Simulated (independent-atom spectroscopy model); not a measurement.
**X-ray reflectivity of Zr / MoS₂ / SiO₂ / WO₃ / Si**

Simulated: specular X-ray reflectivity by Parratt recursion with Névot-Croce roughness and Henke factors; no beam divergence or background; θ is the grazing angle of incidence, not 2θ. Photon energy 6930.3 eV; layers from the top.

| layer | density (g/cm³) | thickness (nm) | roughness of its top (nm) |
| --- | --- | --- | --- |
| Zr | 5.66 | 7.67 | 0.23 |
| MoS₂ | 4.69 | 44.3 | 0.37 |
| SiO₂ | 2.03 | 6.79 | 0.82 |
| WO₃ | 6.69 | 4.46 | 0.16 |
| Si | 2.33 | substrate | 0.86 |

| θ (°) | log₁₀ R |
| --- | --- |
| 0.07 | -0.01 |
| 0.09 | -0.02 |
| 0.11 | -0.02 |
| 0.13 | -0.02 |
| 0.15 | -0.03 |
| 0.17 | -0.03 |
| 0.19 | -0.04 |
| 0.21 | -0.04 |
| 0.23 | -0.05 |
| 0.25 | -0.06 |
| 0.27 | -0.07 |
| 0.29 | -0.08 |
| 0.31 | -0.10 |
| 0.33 | -0.14 |
| 0.35 | -0.23 |
| 0.37 | -0.49 |
| 0.39 | -0.51 |
| 0.41 | -0.99 |
| 0.43 | -0.69 |
| 0.45 | -0.89 |
| 0.47 | -1.58 |
| 0.49 | -0.88 |
| 0.51 | -1.07 |
| 0.53 | -2.48 |
| 0.55 | -1.24 |
| 0.57 | -1.17 |
| 0.59 | -1.97 |
| 0.61 | -1.97 |
| 0.63 | -1.44 |
| 0.65 | -1.71 |
| 0.67 | -3.33 |
| 0.69 | -1.95 |
| 0.71 | -1.83 |
| 0.73 | -2.47 |
| 0.75 | -2.70 |
| 0.77 | -2.08 |
| 0.79 | -2.27 |
| 0.81 | -3.35 |
| 0.83 | -2.44 |
| 0.85 | -2.19 |
| 0.87 | -2.59 |
| 0.89 | -3.49 |
| 0.91 | -2.42 |
| 0.93 | -2.27 |
| 0.95 | -2.69 |
| 0.97 | -3.64 |
| 0.99 | -2.58 |
| 1.01 | -2.38 |
| 1.03 | -2.68 |
| 1.05 | -3.62 |

The reflectivity stays below one half from 0.37° on. Away from its ends the grid shows 9 minima deeper than 0.02 in log₁₀ R, and log₁₀ R is -3.6 at 1.05°.
